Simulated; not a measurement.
A starting guess for MoW:

```
CELL_PARAMETERS angstrom
      1.60292    -4.87399     0.00000
      1.60292     4.87399     0.00000
      0.00000     0.00000     4.02299
ATOMIC_POSITIONS crystal
  W  0.63900 0.36100 0.25000
  Mo 0.91800 0.08200 0.25000
  W  0.36100 0.63900 0.75000
  Mo 0.08200 0.91800 0.75000
```

### Question
What pressure and largest force component does PBE in a plane-wave PAW code find here?

### Answer
22.6 GPa and 2.85 eV/Å.

### Question
Cell and atoms are relaxed under the start's symmetry. What changes?

### Answer
The volume grows by 3.6 % and the energy changes by -474 meV/atom; space group Cmcm. Structure at the end of this first relaxation, on an 11×11×8 k-mesh:
```
CELL_PARAMETERS angstrom
      1.30204    -5.33068     0.00000
      1.30204     5.33068     0.00000
      0.00000     0.00000     4.69154
ATOMIC_POSITIONS crystal
  W  0.67863 0.32137 0.25000
  Mo 0.93103 0.06897 0.25000
  W  0.32137 0.67863 0.75000
  Mo 0.06897 0.93103 0.75000
```

The start of the workflow was typed in or built on a structure type; neither database checked (COD, Materials Project) lists it. Its standing as an ambient phase is unchecked. Symmetry was held in the PBE relaxation; whether a distortion lowers the energy is not shown. No spin polarisation was allowed. Its formation energy is positive at this level, so the cell may be metastable or incomplete. Scalar-relativistic: spin–orbit coupling is off unless named, which matters more the heavier the elements.

Potentials: the later of the program's two PAW sets.
